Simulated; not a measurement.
In plane-wave PAW r²SCAN, K$_{4}$Br$_{2}$O in the tetragonal phase (I4/mmm; K on 4e, K on 4c, Br on 4e, O on 2a) relaxes to a = 5.142 Å, c = 16.524 Å. O has 6 nearest neighbours from 2.55 Å (octahedral). Its formation energy from the elements is -1.64 eV/atom, with no fitted shifts.

The Kohn–Sham gap is 1.41 eV (direct). The valence maximum lies at Γ and the conduction minimum at Γ. HSE06 on the same cell gives 2.19 eV. Gap from r²SCAN with spin–orbit coupling: 1.40 eV. Electrons at the band edge weigh 0.40, 0.40, 0.45 mₑ (principal values).

The bulk modulus is 18.0 GPa. Bader charges are K +0.79 to +0.83, Br -0.86, O -1.52 e.

The first step of the workflow began from a Materials Project structure, measured or hypothetical; the Crystallography Open Database files this formula in space group No. 139, but the cells were not matched. Its standing as an ambient phase is unchecked. The cell was relaxed with r²SCAN under the symmetry of its start; whether a distortion lowers the energy is not shown. The references are the lowest solids computed at this level, not always the standard phases (solids in place of the gases). Spin–orbit coupling is left out wherever it is not named.

Potentials: the later of the program's two PAW sets.
